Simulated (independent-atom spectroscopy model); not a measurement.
# X-ray reflectivity of Ga₂O₃ / Ag / ZnO / Si

Simulated: specular X-ray reflectivity by Parratt recursion with Névot-Croce roughness and Henke factors; no beam divergence or background; θ is the grazing angle of incidence, not 2θ. Photon energy 17479.3 eV; layers from the top.

```tsv
layer	density (g/cm³)	thickness (nm)	roughness of its top (nm)
Ga₂O₃	5.01	2.37	0.14
Ag	9.42	22.1	0.31
ZnO	4.92	1.64	0.55
Si	2.33	substrate	0.55
```

(θ (°), log₁₀ R): (0.070, -0.01), (0.090, -0.02), (0.110, -0.02), (0.130, -0.03), (0.150, -0.04), (0.170, -0.06), (0.190, -0.16), (0.210, -1.47), (0.230, -0.89), (0.250, -2.34), (0.270, -1.63), (0.290, -1.69), (0.310, -2.99), (0.330, -2.51), (0.350, -2.32), (0.370, -2.96), (0.390, -3.74), (0.410, -3.06), (0.430, -3.39), (0.450, -4.19), (0.470, -3.54), (0.490, -3.66), (0.510, -4.90), (0.530, -3.90), (0.550, -3.55), (0.570, -3.68), (0.590, -3.94), (0.610, -3.78), (0.630, -3.60), (0.650, -3.60), (0.670, -3.73), (0.690, -3.81), (0.710, -3.71), (0.730, -3.63), (0.750, -3.72), (0.770, -3.90), (0.790, -3.87), (0.810, -3.75), (0.830, -3.81), (0.850, -4.04), (0.870, -4.08), (0.890, -3.94), (0.910, -3.98), (0.930, -4.23), (0.950, -4.34), (0.970, -4.18), (0.990, -4.21), (1.010, -4.48), (1.030, -4.66), (1.050, -4.50)

The reflectivity stays below one half from 0.21° on. Away from its ends the grid shows 12 minima deeper than 0.02 in log₁₀ R, and log₁₀ R is -4.5 at 1.05°. Above the critical angle this step would barely resolve the fastest fringes.
